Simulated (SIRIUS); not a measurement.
Worked example: self-consistent single point of TiSi2 (P-1, 6 atoms in the cell; from Materials Project mp-2582, changed as shown) in SIRIUS.

All values come from this method and carry its errors: LDA (PW92), GBRV LDA ultrasoft pseudopotentials (plane waves; SIRIUS 7.12.0).

The change in words: lattice vector b scaled by 0.99. Reference geometry (Fddd):
```
CELL_PARAMETERS angstrom
      0.00000     4.07799     4.22198
      2.36657     0.00000     4.22198
      2.36657     4.07799     0.00000
ATOMIC_POSITIONS crystal
  Ti 0.50000 0.50000 0.50000
  Ti 0.75000 0.75000 0.75000
  Si 0.83743 0.16257 0.83743
  Si 0.16257 0.83743 0.16257
  Si 0.41257 0.08743 0.41257
  Si 0.08743 0.41257 0.08743
```

Reference input (self-consistent single point, DFT, LDA (PW92), plane waves, GBRV LDA ultrasoft pseudopotentials): parameters.ngridk = 6 6 6; parameters.xc_functionals = [XC_LDA_X, XC_LDA_C_PW]; parameters.gk_cutoff = 6.325 1/bohr; parameters.pw_cutoff = 14.143 1/bohr; parameters.smearing = fermi_dirac; parameters.smearing_width = 0.00367493 Ha; potentials = GBRV LDA ultrasoft pseudopotentials; parameters.electronic_structure_method = pseudopotential; parameters.num_bands = 24; parameters.num_mag_dims = 0; parameters.num_dft_iter = 100; parameters.energy_tol = 1e-07 Ha. This run's input differs from it in these lines:

```diff
@@ -33,3 +33,3 @@
       [0.0, 7.7062785698, 7.9783783447],
-      [4.4721710445, 0.0, 7.9783783447],
+      [4.427448786, 0.0, 7.8985941078],
       [4.4721710445, 7.7062785698, 0.0]
@@ -44,10 +44,10 @@
       "Ti": [
-        [2.366571, 4.077987, 4.221976],
-        [3.5498565, 6.1169805, 6.332964]
+        [2.354738, 4.077987, 4.200866],
+        [3.532107, 6.1169805, 6.301299]
       ],
       "Si": [
-        [2.366571, 6.8300573068, 4.221976],
-        [2.366571, 1.3259166932, 4.221976],
-        [1.1832855, 3.3649101932, 2.110988],
-        [1.1832855, 0.7130768068, 2.110988]
+        [2.3627236184, 6.8300573068, 4.2151122946],
+        [2.3467523816, 1.3259166932, 4.1866197054],
+        [1.1812163816, 3.3649101932, 2.1072967054],
+        [1.1735216184, 0.7130768068, 2.0935692946]
       ]
```

The program printed (abridged):

```
[find] density tolerance         : 1e-06
[find] total energy tolerance    : 1e-07
[find] iter_solver_tol (initial) : 0.01
[find] iter_solver_tol (target)  : 1e-13
[find] num_dft_iter              : 100
Charges and magnetic moments
--------------------------------------------------------------------------------
total charge          : 40.000000
[find] | SCF iteration   0 out of 100|
[diagonalize] iterative solver tolerance (occupied, empty): 0.01 0.01
[diagonalize] average number of iterations: 2.07143
[find] Charges and magnetic moments
[find] total charge          : 40.000000
[find] Energy
   [... lines left out ...]

[find] Charges and magnetic moments
[find] total charge          : 40.000000
[find] Energy
[find] smearing (-TS)                 :      -0.00219616
[find] Total energy                   :    -138.65110412 (Ha),    -277.30220824 (Ry)
[find] Free energy (E-TS)             :    -138.65330028 (Ha),    -277.30660055 (Ry)
[find] band gap (eV)                  :       0.00000000
[find] Efermi                         :       0.47614832
[find] iteration : 15, RMS (target) : 3.5383e-07 (1.0000e-06) , energy difference (target) : -2.0506e-09 (1.0000e-07)
[find] bands are converged : false
[find] iterative solver converged : true
[find] converged after 16 SCF iterations!
[find] Charges and magnetic moments
[find] total charge          : 40.000000
[find] Energy
[find] smearing (-TS)                 :      -0.00219616
[find] Total energy                   :    -138.65110412 (Ha),    -277.30220824 (Ry)
[find] Free energy (E-TS)             :    -138.65330028 (Ha),    -277.30660055 (Ry)
[find] band gap (eV)                  :       0.00000000
[find] Efermi                         :       0.47614832
[ground_state] === stress tensor components [kbar] ===
[ground_state] === stress_total ===
[ground_state]   -16.206925    4.305746  -20.009599
[ground_state]     4.305746    5.551062    5.713662
[ground_state]   -20.009599    5.713662  -16.773569
[ground_state] ==== total Forces in Ha/bohr =====
[ground_state] atom:    0, force:      -0.0006741      0.0017248     -0.0003796
[ground_state] atom:    1, force:       0.0006741     -0.0017248      0.0003796
[ground_state] atom:    2, force:      -0.0003033     -0.0016606     -0.0004596
[ground_state] atom:    3, force:      -0.0003323      0.0031674      0.0000896
[ground_state] atom:    4, force:       0.0003033      0.0016606      0.0004596
[ground_state] atom:    5, force:       0.0003323     -0.0031674     -0.0000896
```

The run converged in 16 iterations. SIRIUS prints the stress tensor with tension positive. Against the reference run the free energy rises by 1.5 meV/atom, the pressure goes from -0.86 to 0.91 GPa and the largest force goes from 0.117 to 0.164 eV/Å.

The structure comes from a collection of computed structures, made at another level of theory; the collection holds predicted forms beside known ones. Its lattice was then scaled. No clean gap shows at this smearing width and mesh (spacing up to 0.29 Å⁻¹); the mesh is coarse for partly filled bands, so the values carry mesh errors.

Cost on one core: about 5 core-minutes (a rough figure).
